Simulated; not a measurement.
YB:
```
YB
1.0
    3.29322     0.00000     0.00000
   -1.64661     2.85201     0.00000
    0.00000     0.00000    34.00000
B Y
2 2
Direct
  0.33333   0.66667   0.50000
  0.66667   0.33333   0.50000
  0.00000   0.00000   0.55546
  0.00000   0.00000   0.44454
```
The layer is periodic in x and y and isolated along z.

Relaxed with r²SCAN+D4.

### Question
All from the unnamed program at the r²SCAN+D4 level (PAW), unless another level is named. Give the electronic character.

### Answer
metallic.

### Question
And the work function?

### Answer
3.78 eV.

### Question
Next, the gap with spin–orbit coupling?

### Answer
none.

Space group P6/mmm (hexagonal MBene M2B2-type). The layer was typed in or built on a layer type; whether it exists free-standing was not checked. The r²SCAN+D4 relaxation kept the symmetry of its start; its stability against distortions is not shown here. The run is not spin-polarised. Spin–orbit coupling is left out wherever it is not named.

Potentials: the later of the program's two PAW sets.
